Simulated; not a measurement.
This input for zincblende-structured AcP was spoiled on purpose:

```yaml
crystal:
  lattice:
    - [0.0, 3.3933350485, 3.3933350485]
    - [3.3933350485, 0.0, 3.3933350485]
    - [3.3933350485, 3.3933350485, 0.0]
  atoms:
    - { symbol: Ac, position: [0.0, 0.0, 0.0] }
    - { symbol: P, position: [0.25, 0.25, 0.25] }
basis:
  ecutwfc: 600
  ecutrho_ratio: 5
kpoints:
  mp_grid: { grid: [6, 6, 6] }
hamiltonian:
  xc: pbesol
scf:
  occupations: { method: gaussian, width: 0.05 }
  convergence: { dr2_threshold: 0.0 }
  max_iter: 50
output:
  forces: true
  stress: true
```

Launched as:
```sh
dft run input.yaml --threads 4 --pin off --max-ram 4096MiB --backend cpu --events-out ev --progress --plain --runs-dir out
```

Problem. What is wrong with it?

Solution. A threshold that can't be met. Against the sound input: scf.convergence.dr2_threshold: 0.0 (the cap on iterations is only a precaution).

What the program printed:

```
Error: invalid value for `scf.convergence.dr2_threshold`: must be finite and > 0; got 0 eV
```

The input was refused before any iteration. Cost: 0.02 s on 4 threads of Intel(R) Xeon(R) Platinum 8559C (Emerald Rapids) (shared host), peak memory 0.06 GiB. The run before the change (PBEsol, 600 eV, 6×6×6 mesh) gave:

| run | P (GPa) | gap on the mesh (eV) | cell moment (μB) | largest force component (eV/Å) |
| --- | --- | --- | --- | --- |
| sound | 0.0 | 1.19 | – | 0.000 |

The structure was built from a prototype; whether the compound forms in it isn't claimed.

Of that run: Kohn–Sham gaps of semilocal functionals lie under measured ones, often by a third or more.
